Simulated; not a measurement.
A starting guess for MgTiNO:

```xyz
8
Lattice="2.9889 0.0000 0.0000 0.0000 2.9889 0.0000 0.0000 0.0000 8.4540" Properties=species:S:1:pos:R:3 pbc="T T T"
Ti     0.0000     0.0000     0.0000
N      1.4945     1.4945     0.0000
Ti     1.4945     1.4945     2.1278
N      0.0000     0.0000     2.1278
Mg     0.0000     0.0000     4.2555
O      1.4945     1.4945     4.2555
Mg     1.4945     1.4945     6.3548
O      0.0000     0.0000     6.3548
```

Spin-polarised; directions of the starting spins, atom by atom: ↑ 0 ↑ 0 0 0 0 0.

### Question
What pressure and largest force component does DFT-r²SCAN with PAW potentials find here?

### Answer
0.2 GPa and 2.04 eV/Å.

### Question
Cell and atoms are relaxed under the start's symmetry. What changes?

### Answer
The volume grows by 0.4 % and the energy changes by -27 meV/atom; space group P4/nmm (from P4mm). Structure at the end of this first relaxation, on a coarse k-mesh:
```xyz
8
Lattice="2.9632 0.0000 0.0000 0.0000 2.9632 0.0000 0.0000 0.0000 8.6358" Properties=species:S:1:pos:R:3 pbc="T T T"
Ti     0.0000     0.0000     0.0959
N      1.4816     1.4816    -0.0054
Ti     1.4816     1.4816     2.0921
N      0.0000     0.0000     2.1935
Mg     0.0000     0.0000     4.3527
O      1.4816     1.4816     4.3586
Mg     1.4816     1.4816     6.4712
O      0.0000     0.0000     6.4655
```

The start of the workflow was typed in or built on a structure type; neither database checked (COD, Materials Project) lists it. Its standing as an ambient phase is unchecked. The cell was relaxed with r²SCAN under the symmetry of its start; its stability against distortions is not shown here. The workflow began spin-polarised and lost its moments.

Potentials: the earlier of the program's two PAW sets. The files were generated under PBE; for other functionals the program regenerates the frozen cores, and for LDA and PBEsol the local potential too.
